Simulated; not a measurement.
Ge₂H:
```xyz
6
Lattice="3.9887 0.0000 0.0000 -1.9943 3.4543 0.0000 0.0000 0.0000 41.0000" Properties=species:S:1:pos:R:3 pbc="T T F"
Ge     0.0000     0.0000    18.4850
Ge     0.0000     2.3029    19.2739
Ge     0.0000     2.3029    21.7261
Ge     0.0000     0.0000    22.5150
H      0.0000     0.0000    16.9471
H      0.0000     0.0000    24.0529
```
Free-standing layer in the xy plane with vacuum along z and no interaction between images.

Relaxed with r²SCAN+D4.

Question: Tabulate the total density of states from r²SCAN+D4 (plane waves, PAW).

Answer: States/eV per cell of 6 atoms, means over 0.25 eV bins, energy of the bin centre from the valence-band maximum.

```csv
E (eV),total
-7.85,0.77
-7.60,1.56
-7.35,3.47
-7.10,0.84
-6.85,0.69
-6.60,0.61
-6.35,0.57
-6.10,0.56
-5.85,0.60
-5.60,0.74
-5.35,1.20
-5.10,0.00
-4.85,0.00
-4.60,4.16
-4.35,1.67
-4.10,1.08
-3.85,0.92
-3.60,5.06
-3.35,2.64
-3.10,2.02
-2.85,1.92
-2.60,2.30
-2.35,5.26
-2.10,3.76
-1.85,3.24
-1.60,2.01
-1.35,1.28
-1.10,0.97
-0.85,0.61
-0.60,0.45
-0.35,0.39
-0.10,0.25
0.15,0.00
0.40,0.00
0.65,0.00
0.90,0.01
1.15,0.07
1.40,0.65
1.65,1.10
1.90,1.53
2.15,1.87
2.40,1.72
2.65,1.99
2.90,2.46
3.15,4.55
3.40,3.10
3.65,4.52
3.90,5.21
4.15,1.52
4.40,1.70
```

Space group P-6m2 (lonsdaleite (0001) sheet of 2 bilayers). The layer was typed in or built on a layer type; whether it exists free-standing was not checked. Symmetry was held in the r²SCAN+D4 relaxation; its stability against distortions is not shown here. Scalar-relativistic: spin–orbit coupling is off unless named, which matters more the heavier the elements.

Potentials: the later of the program's two PAW sets.
